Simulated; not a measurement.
Ga (body-centred tetragonal, space group No. 139) at seven volumes, PBEsol (plane waves, PAW), shape and atoms relaxed at each. One row is withheld.

| V (Å³/atom) | P (GPa) |
|---|---|
| 16.132 | 7.13 |
| 16.664 | 4.34 |
| 17.196 | 1.98 |
| 17.728 | 0.00 |
| 18.260 | -1.64 |
| 18.792 | -3.01 |
| 19.323 | ? |

### Question
Fit the shown pressures and predict the withheld one.

### Answer
Third-order Birch–Murnaghan: P = (3/2)B₀(x^(7/2) − x^(5/2))[1 + (3/4)(B′ − 4)(x − 1)] with x = (V₀/V)^(2/3). Least squares on the six rows gives V₀ = 17.731 Å³/atom, B₀ = 59.85 GPa, B′ = 4.90. At V = 19.323, x = 0.9443 and P = -4.17 GPa. The run itself gave -4.18 GPa.

Space group I4/mmm (body-centred tetragonal). The first step of the workflow began from a Materials Project structure, measured or hypothetical; the Crystallography Open Database copy checked does not list it. It is not the phase usual at ambient conditions (space group No. 64). The cell was relaxed with PBEsol under the symmetry of its start; its stability against distortions is not shown here.

Potentials: the earlier of the program's two PAW sets. The files were generated under PBE; for other functionals the program regenerates the frozen cores, and for LDA and PBEsol the local potential too.
